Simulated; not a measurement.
Cu3Au (Cu3Au type)

```
Cu3Au
1.0
    3.73477     0.00000     0.00000
    0.00000     3.73477     0.00000
    0.00000     0.00000     3.73477
Cu Au
3 1
Direct
  0.00000   0.50000   0.50000
  0.50000   0.50000   0.00000
  0.50000   0.00000   0.50000
  0.00000   0.00000   0.00000
```

The slice is a {110} plane (indices of the conventional cell) through the point (0.000, 0.500, 0.500) (fractional), spanned by u = [100] and v = [011] in vectors of this cell: u (3.73 Å) and v (5.28 Å, at 90° to u). It covers one period; positions are fractions (u, v).

Method: r2SCAN (plane waves to 500 eV, PAW, scalar-relativistic). k mesh 13×13×13. Near the nuclei the fields are pseudised (PAW); where an atom keeps semicore shells as valence, they peak there. Cu3Au is run without spin polarisation. Cu3Au was relaxed with its symmetry unable to fall. Spin-orbit coupling is left out, though Au is heavy.

Three fields on this plane, each scaled to ten steps between its own extremes (0 low, 9 high; the total valence density on a logarithmic scale, the potential cut 8 eV below its top; x marks points blanked near nuclei; v = 0 in the bottom row):

Map A
```
|xxxxx48999984xxxx|
|xxxxx58899885xxxx|
|xxxx4688888864xxx|
|xxx467777777764xx|
|33567776666777653|
|44567776556777654|
|00246776666776420|
|xxx036777777630xx|
|xxxx0477887740xxx|
|xxxxx26888862xxxx|
|xxxxx06899860xxxx|
|xxxxx06899860xxxx|
|xxxxx06899860xxxx|
|xxxxx26888862xxxx|
|xxxx0477887740xxx|
|xxx036777777630xx|
|00246776666776420|
|44567776556777654|
|33567776666777653|
|xxx467777777764xx|
|xxxx4688888864xxx|
|xxxxx58899885xxxx|
|xxxxx48999984xxxx|
|xxxxx48999984xxxx|
```

Map B
```
|xxxxx03444430xxxx|
|xxxxx14544541xxxx|
|xxxx0455445540xxx|
|xxx046654456640xx|
|11357864334687531|
|77789864334689877|
|99889874334789889|
|xxx988753357889xx|
|xxxx9775335779xxx|
|xxxxx86433468xxxx|
|xxxxx96322369xxxx|
|xxxxx96322369xxxx|
|xxxxx96322369xxxx|
|xxxxx86433468xxxx|
|xxxx9775335779xxx|
|xxx988753357889xx|
|99889874334789889|
|77789864334689877|
|11357864334687531|
|xxx046654456640xx|
|xxxx0455445540xxx|
|xxxxx14544541xxxx|
|xxxxx03444430xxxx|
|xxxxx02455420xxxx|
```

Map C
```
|xxxxx41000014xxxx|
|xxxxx31100113xxxx|
|xxxx5321111235xxx|
|xxx532222222235xx|
|66543233333323456|
|66543333333333456|
|99865333333335689|
|xxx965333333569xx|
|xxxx9642222469xxx|
|xxxxx74211247xxxx|
|xxxxx94211249xxxx|
|xxxxx95200259xxxx|
|xxxxx94211249xxxx|
|xxxxx74211247xxxx|
|xxxx9642222469xxx|
|xxx965333333569xx|
|99865333333335689|
|66543333333333456|
|66543233333323456|
|xxx532222222235xx|
|xxxx5321111235xxx|
|xxxxx31100113xxxx|
|xxxxx41000014xxxx|
|xxxxx41000014xxxx|
```

Question: Assign the maps to these fields: electron localisation function (ELF); valence electron density; electrostatic potential energy of an electron, from the cell's mean.

Answer: A is the electrostatic potential energy of an electron, from the cell's mean; B is the electron localisation function (ELF); C is the valence electron density.
